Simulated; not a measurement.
Given:

LiGaO$_{2}$:
Space group R-3m, hexagonal axes (No. 166); a = b = 2.906 Å, c = 14.421 Å, α = β = 90.00°, γ = 120.00°

```
atom  site  symmetry       x       y       z
----  ----  --------  ------  ------  ------
Ga      3a       -3m  0.0000  0.0000  0.0000
Li      3b       -3m  0.0000  0.0000  0.5000
O       6c        3m  0.0000  0.0000  0.2588
```
(The calculation used a cell of 4 atoms; values per cell refer to that cell.)

This is the HSE06-relaxed structure.

Question: All from HSE06 (plane waves, PAW), unless another level is named. Estimate the smallest direct gap on the standard path.

Answer: 6.15 eV.

Question: What about the band gap?

Answer: 5.96 eV (indirect).

Question: Give the conduction-band minimum.

Answer: at Γ.

A made-up cell: these elements were put on the sites of a structure type; the Crystallography Open Database copy checked does not list it. COD files the formula under space group No. 33, so this cell is another polymorph or a model. Its standing as an ambient phase is unchecked. The cell was relaxed with HSE06 under the symmetry of its start; whether a distortion lowers the energy is not shown. The hybrid was solved on a coarse mesh, the path and, where they were found, the r²SCAN edge points; its band edges are the extreme levels among these. Scalar-relativistic: spin–orbit coupling is off unless named, which matters more the heavier the elements.

Potentials: the later of the program's two PAW sets.
